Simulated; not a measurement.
The cell whose phonons are given is a generated cell of SnO: the first start was made by placing the elements on the sites of a structure type, and the end was not matched to a known phase here, so it may be hypothetical. Known forms of SnO include space group No. 129.

Phonons of a relaxed structure of SnO by density-functional perturbation theory (low response-accuracy setting, no LO–TO term) at Γ and the zone-boundary points (½, 0, 0), (0, ½, 0) and (½, ½, 0) of the primitive reciprocal vectors; no point with a third component of ½ was sampled. Computed with PBEsol (plane waves to 420 eV, PAW, scalar-relativistic). Γ-centred k-mesh 12×6×10, Fermi–Dirac smearing 0.05 eV. The values are rounded to 5 cm⁻¹; in metals and narrow-gap cells they move by 10 % and more with mesh and smearing.

```
SnO
1.0
    3.10883     0.00000     0.00000
    0.00000     5.93072     0.00000
    0.00000     0.00000     3.48510
Sn O
2 2
Cartesian
  0.00000   0.00000   1.86659
  1.55441   2.96536   3.09295
  0.00000   1.51200   0.27540
  0.00000   4.41872   0.27540
```

Space group Pmm2 (No. 25).

**Question.** Are there soft modes? Where, and how strong?

**Answer.** No instability shows at these points (nothing beyond 15i cm⁻¹, the threshold used here). Other wavevectors were not sampled, so this does not prove stability.

**Question.** Give the phonon wavenumbers.

**Answer.** 
```json
[
 {"q": "Γ", "wavenumbers (cm⁻¹; i marks imaginary)": "0 (×3), 45, 85, 170, 195, 200, 205, 275, 360, 450"},
 {"q": "X (½, 0, 0)", "wavenumbers (cm⁻¹; i marks imaginary)": "65 (×2), 90, 145 (×2), 165, 185, 235, 310, 330, 400, 425"},
 {"q": "Y (0, ½, 0)", "wavenumbers (cm⁻¹; i marks imaginary)": "35, 55, 60, 70, 135, 140, 190, 240, 245, 260, 440 (×2)"},
 {"q": "S (½, ½, 0)", "wavenumbers (cm⁻¹; i marks imaginary)": "65 (×2), 85, 110, 140, 155, 225, 250, 325, 350, 365, 395"}
]
```

The run was not spin-polarised.
